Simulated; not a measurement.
KRbBr2, ordered on the rocksalt lattice (R-3m) with 4 atoms a cell, relaxed with r2SCAN, was run under altered settings. All numbers are computed, without spin polarisation but where a row says otherwise.

```
K Rb Br
1.0
     2.38906    1.37932    7.82180
    -2.38906    1.37932    7.82180
     0.00000   -2.75865    7.82180
K Rb Br
1 1 2
Direct
  0.00000 0.00000 0.00000
  0.50000 0.50000 0.50000
  0.25423 0.25423 0.25423
  0.74577 0.74577 0.74577
```

The base run's other keys:
```yaml
kpoints:
  mp_grid: { grid: [4, 4, 4] }
hamiltonian:
  xc: pbe
scf:
  occupations: { method: fixed }
  n_extra_bands: 5
```

It takes 6 iterations with 2961 plane waves at 420 eV and 13 k points, and leaves a mean stress of +0.61 GPa. The gap over this mesh is 4.339 eV.

Outcomes, with energy and stress as changes against the base:
```
                                              setting    outcome  ΔF (meV/atom)  Δ mean stress (GPa)  gap on the mesh (eV)  iterations
              hamiltonian.pseudopotentials: ultrasoft    refused              –                    –                     –           –
                           hamiltonian.dispersion: d4  converged           -119                -0.56                 4.339           6
hamiltonian.pseudopotentials: nc (cutoff then 850 eV)  converged              –                 0.00                 4.338           8
                    scf.mixing.preconditioner: kerker  converged            0.0                 0.00                 4.339           7
                                     basis.xc_grid: 3  converged            0.0                 0.00                 4.339           6
              scf.occupations: methfessel_paxton 0.05  converged            0.0                 0.00                 4.339           5
                          scf.occupations: cold 0.001  converged            0.0                 0.00                 4.339           6
                      kpoints.mp_grid.grid: [5, 5, 5]  converged           -0.1                 0.00                 4.339           6
                                 scf.mixing.beta: 1.9    refused              –                    –                     –           –
                                scf.n_extra_bands: 24  converged            0.0                 0.00                 4.339           6
                            scf.occupations: cold 0.5  converged            0.0                 0.00                 4.339           5
                      kpoints.mp_grid.grid: [1, 1, 1]  converged           +514                +3.20                 4.072           7
                                 hamiltonian.xc: b3pw    refused              –                    –                     –           –
                                 hamiltonian.xc: hse6    refused              –                    –                     –           –
```
A dash marks a value that wasn't obtained or can't be compared. Stress is positive in compression.

- hamiltonian.pseudopotentials: ultrasoft. The program doesn't start. Error: YAML parse error: line 15 column 29: unknown variant `uspp`, expected one of nc, nc_fr, paw, paw_fr, all_electron
- hamiltonian.dispersion: d4. The free energy moves by -119 meV an atom, the mean stress by -0.56 GPa and the gap on the mesh by 0.000 eV (to 4.339). A pairwise correction adds to energy, forces and stress and leaves the bands alone.
- scf.mixing.beta: 1.9. It is rejected at once. Error: invalid value for `scf.mixing.beta`: must be finite and in (0, 1]; got 1.9
- kpoints.mp_grid.grid: [1, 1, 1]. The free energy moves by +514 meV an atom, the mean stress by +3.20 GPa and the gap on the mesh by -0.268 eV (to 4.072). The mesh is too coarse.
- hamiltonian.xc: b3pw. It is rejected at once. Error: YAML parse error: line 14 column 7: hamiltonian.xc: unknown variant `b3pw`, expected one of […]
- hamiltonian.xc: hse6. The input is refused before any iteration. Error: YAML parse error: line 14 column 7: hamiltonian.xc: unknown variant `hse6`, expected one of […]

Within 1 meV an atom, 0.1 GPa and 0.005 eV of the base stay: scf.mixing.preconditioner: kerker; basis.xc_grid: 3; scf.occupations: methfessel_paxton 0.05; scf.occupations: cold 0.001; kpoints.mp_grid.grid: [5, 5, 5]; scf.n_extra_bands: 24; scf.occupations: cold 0.5.

Spin-orbit coupling is left out.
